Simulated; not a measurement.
Input file for the unnamed code:

Unnamed-code input:
```yaml
crystal:
  lattice:
    - [2.7020375568, -2.7079144369, 0.0]
    - [2.7020375568, 2.7079144369, 0.0]
    - [0.0, 0.0, 7.4248948403]
  atoms:
    - { symbol: W, position: [0.5566119733, 0.4433880267, 0.75] }
    - { symbol: W, position: [0.4433880267, 0.5566119733, 0.25] }
    - { symbol: O, position: [0.5, 0.5, 0.5] }
    - { symbol: O, position: [0.5, 0.5, 0.0] }
    - { symbol: O, position: [0.4793674933, 0.0200291614, 0.25] }
    - { symbol: O, position: [0.5206325067, 0.9799708386, 0.75] }
    - { symbol: O, position: [0.0200291614, 0.4793674933, 0.75] }
    - { symbol: O, position: [0.9799708386, 0.5206325067, 0.25] }
kpoints:
  mp_grid: { grid: [7, 7, 4] }
  band_path:
    path:
      - [[0.0, 0.0, 0.0], [-0.5, 0.5, 0.0], [-0.4989160472, 0.5010839528, 0.0]]  # Γ-Y-C_0
      - [[0.4989160472, 0.4989160472, 0.0], [0.0, 0.0, 0.0], [0.0, 0.0, 0.5], [0.4989160472, 0.4989160472, 0.5]]  # Σ_0-Γ-Z-A_0
      - [[-0.4989160472, 0.5010839528, 0.5], [-0.5, 0.5, 0.5], [-0.5, 0.5, 0.0]]  # E_0-T-Y
      - [[0.0, 0.0, 0.0], [0.0, 0.5, 0.0], [0.0, 0.5, 0.5], [0.0, 0.0, 0.5], [-0.5, 0.5, 0.5]]  # Γ-S-R-Z-T
      - [VBM, CBM]
    npoints: 10
basis: { xc_grid: 2 }
hamiltonian:
  xc: lda
  pseudopotentials: { kind: paw }
scf:
  n_extra_bands: 16
  convergence: { dr2_threshold: 0.0000000001 }
  occupations: { method: fixed }
checkpoint: { write: static.run }
output:
  forces: true
  stress: true
  eigenvalues: true
  cutoff_correction: 700 eV
  dos:
    e_range: [-15.0, 12.0]
    de: 0.05
    nscf_kmesh: { grid: [11, 11, 6] }
    projected: { site_lists: { cell: [O, W] } }
```

Output (shortened):

```
Pseudopotentials: kind: paw
Pseudopotential: W, paw, valence charge 14
Pseudopotential: O, paw, valence charge 6
Functional definition: SPW92
Crystal: 8 atoms, lattice volume = 108.654 Å³
Basis set: ecut = 420 eV, 2105 PW (Γ), exchange–correlation on 54×54×100 points (8 copies of the dense FFT grid, shifted against one another)
Bands: 48, of which v1, the nominal top of the filled ones, is band 32 counted from 1 (31 counted from 0)
Symmetry: 8 space group operations
Space group: Cmcm (ITA 63), of the structure as read, at distance tolerance 4.8e-5 Å
k-points: 48 of 196
PAW frozen core: W, regenerated for the run's functional, and the local potential with it
PAW frozen core: O, regenerated for the run's functional, and the local potential with it
Initial wavefunctions: pseudopotential atomic-orbital guess
Eigensolver: davidson
Functional: x = slater, c = lda
SCF iter   1: F=—  HF=-23593.586142 eV  |F-HF|=—  |Δ(HF+E_count)|=         —  Δρ=2.06e-2  dr2=4.54e-1  ethr=1.77e-3  ⟨swp⟩=5.0  Hψ=8166  notcnv=0  defer=651
all-band conjugate gradients solve this SCF's bands
preconditioner: auto → Resta (q_TF=auto, 2.498 Å⁻¹)
SCF iter   2: F=—  HF=-23593.507235 eV  |F-HF|=—  |Δ(HF+E_count)|=   7.89e-2  Δρ=9.39e-3  dr2=7.60e-2  ethr=7.10e-4  ⟨swp⟩=2.4  Hψ=3618  notcnv=0  defer=645
SCF iter   3: F=—  HF=-23593.490727 eV  |F-HF|=—  |Δ(HF+E_count)|=   1.65e-2  Δρ=2.28e-3  dr2=3.21e-3  ethr=1.19e-4  ⟨swp⟩=2.0  Hψ=2881  notcnv=0  defer=670
SCF iter   4: F=—  HF=-23593.490197 eV  |F-HF|=—  |Δ(HF+E_count)|=   5.29e-4  Δρ=1.00e-3  dr2=9.36e-4  ethr=5.02e-6  ⟨swp⟩=2.4  Hψ=3247  notcnv=0  defer=672
SCF iter   5: F=—  HF=-23593.490022 eV  |F-HF|=—  |Δ(HF+E_count)|=   1.75e-4  Δρ=2.15e-4  dr2=5.65e-5  ethr=1.46e-6  ⟨swp⟩=2.0  Hψ=2890  notcnv=0  defer=595
SCF iter   6: F=—  HF=-23593.490041 eV  |F-HF|=—  |Δ(HF+E_count)|=   1.86e-5  Δρ=8.56e-5  dr2=1.28e-5  ethr=8.83e-8  ⟨swp⟩=3.0  Hψ=3708  notcnv=0  defer=474
SCF iter   7: F=—  HF=-23593.490041 eV  |F-HF|=—  |Δ(HF+E_count)|=   3.11e-7  Δρ=3.70e-5  dr2=2.29e-6  ethr=2.01e-8  ⟨swp⟩=2.3  Hψ=2995  notcnv=0  defer=474
SCF iter   8: F=—  HF=-23593.490043 eV  |F-HF|=—  |Δ(HF+E_count)|=   2.24e-6  Δρ=4.78e-6  dr2=2.71e-8  ethr=3.58e-9  ⟨swp⟩=2.3  Hψ=2874  notcnv=0  defer=474
SCF iter  10: F=-23593.490043 eV  HF=-23593.490043 eV  |F-HF|=4.00e-11  |Δ(HF+E_count)|=   1.64e-9  Δρ=1.56e-7  dr2=2.65e-11  ethr=1.00e-12  ⟨swp⟩=12.7  Hψ=12611  notcnv=0
SCF 1 converged in 10 iterations: F = -23593.490043 eV  dr2 = 2.65e-11
NSCF: frozen V_eff on 52 k-points
NSCF: frozen V_eff on 52 k-points
NSCF: frozen V_eff on 52 k-points
NSCF: frozen V_eff on 52 k-points
NSCF: frozen V_eff on 52 k-points
NSCF: frozen V_eff on 6 k-points
NSCF: frozen V_eff on 10 k-points
NSCF: frozen V_eff on 10 k-points
NSCF: frozen V_eff on 10 k-points
NSCF: frozen V_eff on 10 k-points
NSCF: frozen V_eff on 5 k-points
NSCF: frozen V_eff on 125 k-points
NSCF: frozen V_eff on 144 k-points
SCF converged after 10 iterations
Free energy (F): -23593.490043 eV
Harris-Foulkes:  -23593.490043 eV  (|F-HF|=4.00e-11)
Internal energy: -23593.490043 eV  (E = F + TS)
E sigma→0 (E₀):  -23593.490043 eV
Estimated correction to a cutoff of 700 eV: -0.054073 eV
Fermi energy:    5.852718 eV
--- Per-component energies (eV) ---
  E_band       = -706.753091
  E_kinetic    = 1937.778631
  E_local      = -5423.920407  (includes V_loc(G=0)·N_el)
  E_nonlocal   = 306.918287
  E_hartree    = 1989.565162
  E_xc         = -957.972681
  E_vxc        = -1027.743559  (∫ρ·V_xc dr)
  E_paw        = -17500.726755  (= ΣΔE_a)
  E_vpaw       = -478.931574  (= ΣTr[D̂ρ^β])
  E_aug_tail   = 0.015159  (compensation charges beyond the density's cutoff)
  E_ewald      = -3946.295273
  E_core_change = 1.147835  (= ΣΔE_core)
  E_smearing   =  0.000000  (= −TS)
  E_closure    =  0.000000  (closes the sum)
  Σ components = -23593.490043   (vs F -23593.490043, Δ=0.00e0)
  [band-id]    e_kinetic+e_local+e_nonlocal+2·e_hartree+e_vxc+e_vpaw+e_augmentation_tail = -706.753139   (vs E_band -706.753091, Δ=-4.84e-5)
--- Forces (eV/Å), atoms counted from 1 ---
  atom   1  W      0.00000000     0.00057307     0.00000000
  atom   2  W      0.00000000    -0.00057307     0.00000000
  atom   3  O      0.00000000     0.00000000     0.00000000
  atom   4  O      0.00000000     0.00000000     0.00000000
  atom   5  O      0.00073592     0.00015000     0.00000000
  atom   6  O     -0.00073592    -0.00015000     0.00000000
  atom   7  O      0.00073592    -0.00015000     0.00000000
  atom   8  O     -0.00073592     0.00015000     0.00000000
  max |Σ_I F_I| component: 0.0 eV/Å
--- Stress (GPa, compression-positive) ---
        0.010275       0.000000       0.000000
        0.000000       0.011761       0.000000
        0.000000       0.000000      -0.006353
  P = ⅓ Tr σ = 0.0052 GPa (0.052 kbar)
  The stress holds the Pulay correction. Without it, at fixed plane waves, as pw.x and ABINIT print it: P = -0.8833 GPa
  The stress includes an estimate of the error left by incomplete SCF convergence (largest component 0.0001 GPa).
--- Band table (eV; the first three rows and the last of 48) ---
  k-point 0: bands = ["-68.5401", "-68.5398", "-32.8943", "-32.8873", "-32.8829", "-32.8417", "-32.8396", "-32.8119", "-12.3145", "-11.9041", "-11.3719", "-11.3558", "-11.3305", "-10.2185", "-1.1395", "1.8437", "2.1764", "2.6223", "2.7963", "3.0967", "3.1357", "3.1703", "3.2916", "3.7181", "3.7553", "3.7942", "4.3813", "4.4041", "4.4818", "4.5108", "4.7660", "4.8350", "7.1341", "7.2161", "7.9839", "8.1109", "10.6052", "10.8641", "11.5248", "12.0119", "12.1726", "12.2405", "14.4183", "15.2633", "16.7319", "19.5488", "19.8093", "20.1668"]
  k-point 1: bands = ["-68.5400", "-68.5399", "-32.8867", "-32.8835", "-32.8829", "-32.8414", "-32.8408", "-32.8225", "-12.2172", "-11.9347", "-11.3522", "-11.3342", "-11.2771", "-10.4654", "-0.5711", "1.7364", "2.2957", "2.6027", "2.7456", "2.8595", "3.1908", "3.2219", "3.3314", "3.7229", "3.7334", "3.7491", "4.0728", "4.3520", "4.3823", "4.3956", "4.4428", "4.5001", "7.8020", "7.8423", "8.0015", "8.1582", "10.1345", "10.3700", "12.0656", "12.1627", "12.3085", "12.4990", "13.9579", "14.8250", "17.3616", "19.4655", "19.8535", "20.2818"]
  k-point 2: bands = ["-68.5399", "-68.5399", "-32.8851", "-32.8851", "-32.8566", "-32.8566", "-32.8374", "-32.8374", "-12.0407", "-12.0407", "-11.3432", "-11.3432", "-10.9471", "-10.9471", "0.7579", "0.7579", "2.5593", "2.5593", "2.5795", "2.5795", "3.3779", "3.3779", "3.4935", "3.4935", "3.7260", "3.7260", "3.7922", "3.7922", "4.3538", "4.3538", "4.4043", "4.4043", "8.0257", "8.0257", "9.0429", "9.0429", "9.2209", "9.2209", "12.1297", "12.1297", "13.1354", "13.1354", "13.7505", "13.7505", "18.4661", "18.4661", "20.6345", "20.6345"]
  k-point 47: bands = ["-68.5395", "-68.5395", "-32.9453", "-32.9453", "-32.9022", "-32.9022", "-32.8451", "-32.8451", "-11.0430", "-11.0430", "-10.2992", "-10.2992", "-10.2478", "-10.2478", "-0.7742", "-0.7742", "-0.6318", "-0.6318", "0.5408", "0.5408", "0.6763", "0.6763", "1.0986", "1.0986", "1.6766", "1.6766", "5.2827", "5.2827", "5.3244", "5.3244", "5.6575", "5.6575", "10.5422", "10.5422", "10.6487", "10.6487", "11.2093", "11.2093", "15.3019", "15.3019", "15.9004", "15.9004", "17.0651", "17.0651", "18.4394", "18.4394", "19.1887", "19.1887"]
  band table: 48 of 48 bands, residual norms ≤ 1.0e-3 eV
```

Cost: about 120 core-seconds (a rough figure) on shared cores.

The first step of the workflow began from a Materials Project structure, measured or hypothetical; the Crystallography Open Database copy checked does not list it. COD files the formula under space group No. 2, 14, 62, 129, 130, 191, so this cell is another polymorph or a model. Whether it is the stable phase at ambient conditions was not checked. Symmetry was held in the LDA relaxation; phonons interpolated from a 3×3×2 q-mesh show weakly imaginary modes, though there are none at the wave vectors solved directly. The run is not spin-polarised. No Hubbard U is applied. Scalar-relativistic: spin–orbit coupling is off unless named, which matters more the heavier the elements.

Potentials: the later of the program's two PAW sets.

The unnamed code is a plane-wave DFT program.
